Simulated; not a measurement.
A plane-wave DFT run (scalar-relativistic PAW potentials unless the input names others): input and command.

```yaml
crystal:
  lattice:
    - [3.7480846034, 0.0, 0.0]
    - [0.0, 3.7480846034, 0.0]
    - [0.0, 0.0, 3.4685229852]
  atoms:
    - { symbol: Ca, position: [0.5, 0.5, 0.5] }
    - { symbol: H, position: [0.5, 0.0, 0.0] }
    - { symbol: H, position: [0.0, 0.5, 0.0] }
    - { symbol: Rh, position: [0.0, 0.0, 0.0] }
basis:
  ecutwfc: 420
kpoints:
  mp_grid: { grid: [12, 12, 12] }
hamiltonian:
  xc: pbe
scf:
  occupations: { method: gaussian, width: 0.1 }
  max_iter: 75
output:
  forces: true
  Eigenvalues: true
  stress: true
```

```bash
dft run input.yaml --threads 1 --pin off --max-ram 1331MiB --backend cpu --events-out ev --progress --plain --runs-dir out
```

**Question.** What is wrong with this input?

**Answer.** The program refuses it, because of a misspelt key (the key output.eigenvalues typed as Eigenvalues). With the key spelt rightly it is accepted.

Abridged log:
```
Error: YAML parse error: error: line 22 column 3: unknown field `Eigenvalues`, expected one of write_density, write_potential, write_potential_components, volumetric_format, write_bands, fatbands, populations, hubbard, elf, band_densities, bader, dos, optics, efg, charged_corrections, wannier, polarization, topological_invariants, transmission, current_voltage, crpa, pair_interaction, rpa_energy, embedding, core_levels, xc_energy_on_converged_density, boltztrap, local_orbitals, orbitals, eigenstates, states_by_energy, atomic_orbital_hamiltonian, active_space, given_orbital_levels, support_matr ...
  --> <input>:22:3
   |
20 | output:
21 |   forces: true
22 |   Eigenvalues: true
   |   ^ unknown field `Eigenvalues`, expected one of write_density, write_potential, write_potential_components, volumetric_format, write_bands, fatbands, populations, hubbard, elf, band_densities, bader, dos, optics, efg, charged_corrections, wannier, polarization, topological_invariants, transmission, current_voltage, crpa, pair_interaction, rpa_energy, embedding, core_levels, xc_energy_on_converged_density, boltztrap, local_orbitals, orbitals, eigenstates, states_by_energy, atomic_orbital_hamiltonian, active_space, given_orbital_levels, support_matrices, forces, stress, cutoff_correction,  ...
23 |   stress: true
   |
```